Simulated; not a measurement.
Ge (space group P6_3/mmc)

```
CELL_PARAMETERS angstrom
      3.96610     0.00000     0.00000
     -1.98305     3.43474     0.00000
      0.00000     0.00000    13.02087
ATOMIC_POSITIONS crystal
  Ge 0.00000 0.00000 0.40682
  Ge 0.00000 0.00000 0.59318
  Ge 0.00000 0.00000 0.90682
  Ge 0.00000 0.00000 0.09318
  Ge 0.33333 0.66667 0.34414
  Ge 0.66667 0.33333 0.65586
  Ge 0.66667 0.33333 0.84414
  Ge 0.33333 0.66667 0.15586
```

The slice is a (0001) plane (indices of the conventional cell) through the point (0.000, 0.000, 0.907) (fractional), spanned by u = [110] and v = [1 -1 0] in vectors of this cell: u (3.97 Å) and v (6.87 Å, at 90° to u). It covers one period; positions are fractions (u, v).

Calculation: LDA (plane waves to 420 eV, PAW, scalar-relativistic). k mesh 14×14×4. Near the nuclei the fields are pseudised (PAW); where an atom keeps semicore shells as valence, they peak there. Ge was relaxed with its symmetry unable to fall. This structure of Ge comes from the Materials Project and wasn't matched to a measured cell, so whether it has been observed is unchecked; the measured ambient cells at hand have space group No. 227.

### Question
Sketch the electron localisation function (ELF) on this plane as a map.

### Answer
```
|xxxx3355665533223355665533xx|
|2233555555331100113355555533|
|6666666644110000001144666666|
|9999886633110000001133668899|
|9999885533110000001133558899|
|6666665544221111112244556666|
|5555556666554444445566665555|
|4455557788775555557788775555|
|5555669999665555556699996655|
|5566889977553322335577998866|
|666688886633xxxxxx3366888866|
|555577775522xxxxxx2255777755|
|223355665533xxxxxx3355665533|
|0011335555553322335555553311|
|0000114466666666666666441100|
|0000113366889999998866331100|
|0000113355889999998855331100|
|1111224455666666666655442211|
|4444556666555555555566665544|
|5555778877555544555577887755|
|5555669999665555556699996655|
|2233557799886655668899775533|
|xxxx3366888866666688886633xx|
|xxxx2255777755555577775522xx|
```
Scale: ten equal steps from 0.03 (start of '0') to 0.73 (end of '9'), in the order '0123456789'. Values: electron localisation function (ELF). The map has 14 points along u (two characters each, u = 0 at the left) and 24 along v (v = 0 in the bottom row). Points within 0.5 Å of a nucleus are blanked (x), as the pseudised field means little there.
